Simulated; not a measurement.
A starting guess for Al:

```
CELL_PARAMETERS angstrom
      0.00000     2.02500     2.02500
      2.02500     0.00000     2.02500
      2.02500     2.02500     0.00000
ATOMIC_POSITIONS crystal
  Al 0.00000 0.00000 0.00000
```

**Question.** What pressure does r²SCAN (plane waves, PAW) find here?

**Answer.** -3.8 GPa.

**Question.** Cell and atoms are relaxed under the start's symmetry. What changes?

**Answer.** The volume shrinks by 4.5 % and the energy changes by -9 meV/atom; space group Fm-3m. Structure at the end of this first relaxation, on a 14×14×14 k-mesh:
```
CELL_PARAMETERS angstrom
      0.00000     1.99402     1.99402
      1.99402     0.00000     1.99402
      1.99402     1.99402     0.00000
ATOMIC_POSITIONS crystal
  Al 0.00000 0.00000 0.00000
```

The r²SCAN relaxation kept the symmetry of its start.

Potentials: the later of the program's two PAW sets.
